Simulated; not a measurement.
LaN (rock salt)

```yaml
crystal:
  lattice:
    - [0.00000, 2.62571, 2.62571]
    - [2.62571, 0.00000, 2.62571]
    - [2.62571, 2.62571, 0.00000]
  atoms:
    - { symbol: La, position: [0.50000, 0.50000, 0.50000] }
    - { symbol: N, position: [0.00000, 0.00000, 0.00000] }
```

The slice is a {100} plane (indices of the conventional cell) through the point (0.000, 0.000, 0.000) (fractional), spanned by u = [100] and v = [0 1 -1] in vectors of this cell: u (3.71 Å) and v (3.71 Å, at 90° to u). It covers one period; positions are fractions (u, v).

Calculation: PBEsol (plane waves to 420 eV, PAW, scalar-relativistic). k mesh 15×15×15. Near the nuclei the fields are pseudised (PAW); where an atom keeps semicore shells as valence, they peak there. At this level the bands of LaN touch or barely overlap. LaN is run without spin polarisation. LaN was relaxed with its symmetry unable to fall. The relaxation of LaN began in P3_121 and ended in this group.

Question: What is the ELF at the density minimum of the shortest La–N line in this plane (2.63 Å)?

Answer: 0.2.

Question: What is the valence density on the shortest La–N line in this plane (2.63 Å), at its minimum between the atoms?

Answer: 0.31 e/Å³.

Question: Sketch the valence electron density on this plane as a map.

Answer: 
```
|99976431000001346799|
|99875422111112245789|
|87764322222222234677|
|66543333444443333456|
|44433345566655433344|
|33223456777776543223|
|11223567788877653221|
|00124577777777754210|
|00124678777778764210|
|00124678777778764210|
|00124678777778764210|
|00124577777777754210|
|11223567788877653221|
|33223456777776543223|
|44433345566655433344|
|66543333444443333456|
|87764322222222234677|
|99875422111112245789|
|99976431000001346799|
|99986431000001346899|
```
Scale: ten equal steps from -1.08 (start of '0') to 0.55 (end of '9'), in the order '0123456789'. Values: log₁₀ of the valence density in e/Å³. The map has 20 points along u (one character each, u = 0 at the left) and 20 along v (v = 0 in the bottom row). The scale is logarithmic, as a density can span decades between atoms and voids.
